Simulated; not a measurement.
With DFT-PBEsol with PAW potentials, CdIn$_{2}$O$_{4}$ in the spinel structure (Fd-3m) relaxes to a = 9.191 Å. In has 6 nearest neighbours from 2.19 Å (octahedral); O has 4 nearest neighbours from 2.19 Å (tetrahedral); Cd has 4 nearest neighbours from 2.19 Å (tetrahedral). Against the elements it lies at -1.47 eV/atom, with no fitted shifts.

It is gapped at this level: 0.97 eV (indirect). The valence maximum lies at L and the conduction minimum at Γ. The screened hybrid HSE06 puts the gap at 2.54 eV. Gap from PBEsol with spin–orbit coupling: 0.97 eV. Electrons at the band edge weigh 0.16 mₑ (isotropic).

The bulk modulus is 141 GPa.

The PBEsol relaxation kept the symmetry of its start. The references are the lowest solids computed at this level, not always the standard phases (solids in place of the gases). Scalar-relativistic: spin–orbit coupling is off unless named, which matters more the heavier the elements.

Potentials: the later of the program's two PAW sets.
